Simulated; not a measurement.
SiO$_{2}$ in space group Fd-3m (No. 227; Si on 8a, O on 16c), the unnamed program at the PBE level (PAW). The conduction-band minimum lies at Γ, with 1 equivalent valley. Second derivatives d²E/dk² of the lowest band at one valley (eV·Å²), along Cartesian directions:

```csv
direction,d²E/dk²
[100],13.07
[010],13.07
[001],13.07
[110],13.07
[101],13.07
[011],13.07
```

**Question.** Find the principal effective masses, the density-of-states mass and the conductivity mass.

**Answer.** Off-diagonal terms follow from H_xy = H[110] − (H_xx + H_yy)/2, and m*/mₑ = 7.620 eV·Å² over each eigenvalue: 0.58, 0.58, 0.58. One valley's DOS mass (m₁m₂m₃)^(1/3) = 0.58, conductivity mass 3/(Σ 1/mᵢ) = 0.58 mₑ.

**Question.** What effective density of states Nc follows at 300 K for parabolic valleys?

**Answer.** Nc = 2.509e19 × 1 × (0.58)^(3/2) ≈ 1.1e19 cm⁻³.

This is a known high-temperature phase of the composition, computed here at zero pressure and temperature. The cell was relaxed with PBE under the symmetry of its start; whether a distortion lowers the energy is not shown.

Potentials: the later of the program's two PAW sets.

Edges and masses are those of Kohn–Sham bands, whose gap is no quasiparticle gap.
